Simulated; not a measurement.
TiS₂:
Space group P-3m1 (No. 164); a = b = 3.3148 Å, c = 5.4465 Å, α = β = 90.00°, γ = 120.00°

```csv
atom,site,symmetry,x,y,z
Ti,1a,-3m.,0.0000,0.0000,0.0000
S,2d,3m.,0.3333,0.6667,0.2609
```

Relaxed at zero pressure with plane-wave PAW LDA.

### Question
The volume is lowered by 6 % and shape and atoms relax at that volume. What pressure results, and how do the axes share the change?

### Answer
3.7 GPa; a -1.5 %, b -1.5 %, c -3.1 %; the energy rises by 11 meV/atom.

### Question
Give the new structure.

### Answer

Space group P-3m1 (No. 164); a = b = 3.2654 Å, c = 5.2760 Å, α = β = 90.00°, γ = 120.00°

| atom | site | symmetry | x | y | z |
|---|---|---|---|---|---|
| Ti | 1a | -3m. | 0.0000 | 0.0000 | 0.0000 |
| S | 2d | 3m. | 0.3333 | 0.6667 | 0.2713 |

The phase is kept; no other phase was compared at this pressure.

The cell was relaxed with LDA under the symmetry of its start; phonons on a q-mesh show no instability. No spin polarisation was allowed. A crystal of weakly bound layers computed without a dispersion correction: the cell and the soft elastic constants depend strongly on that.

Potentials: the later of the program's two PAW sets.
